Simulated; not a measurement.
**Question.** AuBr in space group I4_1/amd (No. 141; Au on 8c, Br on 8e) is relaxed with plane-wave PAW LDA. What lattice parameters of the conventional cell result?

**Answer.** a = 6.834 Å, c = 8.834 Å.

**Question.** Give the free coordinates with the occupied sites.

**Answer.** In one choice of origin and axes:

```csv
atom,site,symmetry,x,y,z
Au,8c,.2/m.,0.0000,0.2500,0.1250
Br,8e,2mm.,0.0000,0.0000,0.3143
```

**Question.** Is it a metal or does it have a gap at this level?

**Answer.** A gap of 1.20 eV, direct.

The workflow started from an entry of the Crystallography Open Database (COD), which files this formula under 2 space groups. Its standing as an ambient phase is unchecked. Symmetry was held in the LDA relaxation; its stability against distortions is not shown here. Spin–orbit coupling is left out wherever it is not named.

Potentials: the later of the program's two PAW sets.
